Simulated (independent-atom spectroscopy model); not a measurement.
## Simulated characterisation of GaP

Density 4.14 g/cm³ (nominal value); formula mass 101 g/mol; mass fractions Ga 69.2 %, P 30.8 %.

**Photoelectron survey.** Simulated survey. Each area is atoms × Dirac-Hartree-Slater cross section × dipole angular factor (unpolarised light) × TPP-2M mean free path, with flat transmission and tabulated elemental binding energies, so there are no chemical shifts. The TPP-2M gap parameter is 2.3 eV. The tabulated P 2p energy lies about 5 eV above that of elemental phosphorus, near the values of phosphates. Listed are full shells bound by more than 14 eV, with kinetic energy above 150 eV and area above 1 % of the strongest (a doublet is listed only if both partners pass the cuts on binding and kinetic energy, and then whole if its stronger partner passes 1 %); Auger lines and the 2s levels of N, O and F are left out, and shallow levels are bands in real solids.

Conditions: photon energy 1253.6 eV, 54.7° between source and analyser.

| binding energy (eV) | assignment | relative intensity |
| --- | --- | --- |
| 16.2 | P 3s | 5.4 |
| 18.7 | Ga 3d | 65.0 |
| 100.0 | Ga 3p3/2 | 100.0 |
| 103.5 | Ga 3p1/2 | 51.6 |
| 135.3 | P 2p3/2 | 42.2 |
| 136.2 | P 2p1/2 | 21.5 |
| 159.5 | Ga 3s | 47.7 |
| 189.3 | P 2s | 51.8 |

**Photon attenuation.** Mixture-rule values, computed from tabulated elemental coefficients (Elam et al. 2002): photoabsorption, coherent and incoherent scattering.

```csv
hν (keV),μ/ρ (cm²/g),half-value layer (mm),photo (%),coherent (%),incoherent (%)
5,244.9,0.00684,99.0,1.0,0.0
7.96,68.14,0.0246,97.5,2.4,0.1
9.15,46.23,0.0362,96.7,3.1,0.2
15,62.92,0.0266,98.6,1.2,0.2
16,52.95,0.0316,98.5,1.3,0.2
20,28.84,0.0580,97.8,1.8,0.4
150,0.2093,8.00,35.0,8.8,56.3
300,0.1102,15.2,8.4,4.4,87.2
356,0.09952,16.8,5.7,3.5,90.8
661.7,0.07240,23.1,1.6,1.4,97.0
```

**X-ray optical constants.** With n = 1 − δ + iβ, δ and β are computed by summing Henke factors over the formula unit; they are rough near edges. The attenuation length counts photoabsorption alone, and no critical angle is given where β exceeds 0.3 δ.

```
hν (eV)          δ          β  attenuation length (μm)  critical angle (°)
  91.84  1.432e-02  1.985e-02                   0.0541                   –
    277  6.358e-03  4.644e-03                   0.0767                   –
    296  5.852e-03  3.902e-03                   0.0854                   –
    300  5.750e-03  3.765e-03                   0.0873                   –
    330  5.049e-03  2.879e-03                    0.104                   –
  524.9  2.269e-03  6.952e-04                    0.270                   –
 1486.7  3.113e-04  1.064e-04                    0.624                   –
   1740  2.385e-04  6.165e-05                    0.920                1.25
 4510.8  3.874e-05  2.911e-06                     7.51               0.504
   7880  1.239e-05  3.538e-07                     35.4               0.285
 8047.8  1.186e-05  3.264e-07                     37.6               0.279
```

The total electron density is 1.14 per Å³.

**Core-loss edges.** Simulated for a thin specimen: atoms × partial cross section (first Born approximation, Dirac-Hartree-Slater continuum), single scattering, no white lines or giant resonances. The tabulated P 2p energy lies about 5 eV above that of elemental phosphorus, near the values of phosphates. Listed are K, p, d and f edges from 35 to 3200 eV; where a pair is split by more than 0.35 of the window only the lower edge is given, and overlap of windows is ignored.

Conditions: 100 keV beam, collection semi-angle 20 mrad, window 100 eV.

```csv
edge (eV),assignment,relative intensity,cross section (b)
100,"Ga M2,3",24.7,22700
135,"P L2,3",100.0,92000
1116,"Ga L2,3",1.2,1130
2146,P K,0.059,54.2
```

**Photoelectron survey.** Simulated without chemical shifts from Dirac-Slater cross sections, dipole angular factors and TPP-2M paths; analyser transmission is flat. The TPP-2M gap parameter is 2.3 eV. The tabulated P 2p energy lies about 5 eV above that of elemental phosphorus, near the values of phosphates. Listed are full shells bound by more than 14 eV, with kinetic energy above 150 eV and area above 1 % of the strongest (a doublet is listed only if both partners pass the cuts on binding and kinetic energy, and then whole if its stronger partner passes 1 %); Auger lines and the 2s levels of N, O and F are left out, and shallow levels are bands in real solids.

Conditions: photon energy 1486.7 eV, 60° between source and analyser.

| binding energy (eV) | assignment | relative intensity |
| --- | --- | --- |
| 16.2 | P 3s | 1.5 |
| 18.7 | Ga 3d | 13.8 |
| 100.0 | Ga 3p3/2 | 26.6 |
| 103.5 | Ga 3p1/2 | 13.8 |
| 135.3 | P 2p3/2 | 9.5 |
| 136.2 | P 2p1/2 | 4.9 |
| 159.5 | Ga 3s | 14.2 |
| 189.3 | P 2s | 14.6 |
| 1116.4 | Ga 2p3/2 | 100.0 |
| 1143.2 | Ga 2p1/2 | 49.0 |
| 1299.0 | Ga 2s | 19.7 |

**X-ray optical constants.** With n = 1 − δ + iβ, δ and β are computed by summing Henke factors over the formula unit; they are rough near edges. The attenuation length counts photoabsorption alone, and no critical angle is given where β exceeds 0.3 δ.

```tsv
hν (eV)	δ	β	attenuation length (μm)	critical angle (°)
63.6	2.585e-02	3.031e-02	0.0512	–
277	6.358e-03	4.644e-03	0.0767	–
392.4	3.830e-03	1.735e-03	0.145	–
640	1.540e-03	3.589e-04	0.430	3.18
929.7	6.743e-04	9.299e-05	1.14	2.10
1253.6	3.709e-04	1.685e-04	0.467	–
1690	2.514e-04	6.824e-05	0.856	1.28
2293.2	1.413e-04	3.441e-05	1.25	0.963
5390	2.698e-05	1.495e-06	12.2	0.421
22162.9	1.613e-06	3.954e-08	113	0.103
```

The total electron density is 1.14 per Å³.

**Electron-excited X-ray lines.** Line intensities are computed for a thin foil, without absorption or detector efficiency. Only a fixed set of main lines is modelled (Kα, Kβ; from Sc Lℓ, Lη, Lα, Lβ1-4,6,15, Lγ1-3; from Gd Mα and Mβ, which are rough), and Siegbahn partners within 80 eV are merged at their weighted mean. Lines under 0.5 % are left out.

Conditions: 300 keV beam, spectrum up to 20 keV.

```
energy (keV)  assignment  relative intensity
       0.957       Ga Lℓ                 5.2
       0.984       Ga Lη                 2.2
       1.098    Ga Lα1,2               100.0
       1.125      Ga Lβ1                45.6
       1.193    Ga Lβ3,4                 5.6
       2.010     P Kα1,2                94.4
       2.136     P Kβ1,3                 4.2
       9.243    Ga Kα1,2                98.2
      10.263    Ga Kβ1,3                13.8
```

**Electron mean free paths.** Computed with TPP-2M (inelastic) and free-atom Dirac partial waves (elastic, transport); the effective attenuation length for overlayers is L = λ(1 − 0.738 ω) with albedo ω = λ/(λ + λ_tr). The TPP-2M gap parameter is 2.3 eV. Both formulas are extrapolated above 2 keV.

TPP-2M valence count per formula unit: 8; free-electron plasmon energy 16.5 eV.

```csv
energy (eV),inelastic λ (nm),elastic (nm),transport (nm),albedo,attenuation length (nm)
298,0.947,0.655,2.03,0.318,0.725
354,1.06,0.719,2.43,0.304,0.823
500,1.35,0.866,3.47,0.280,1.07
700,1.72,1.05,5.17,0.250,1.40
1200,2.60,1.46,10.5,0.199,2.22
1400,2.93,1.61,12.9,0.185,2.53
5000,8.26,3.81,86.3,0.087,7.72
8000,12.3,5.42,184,0.062,11.7
```
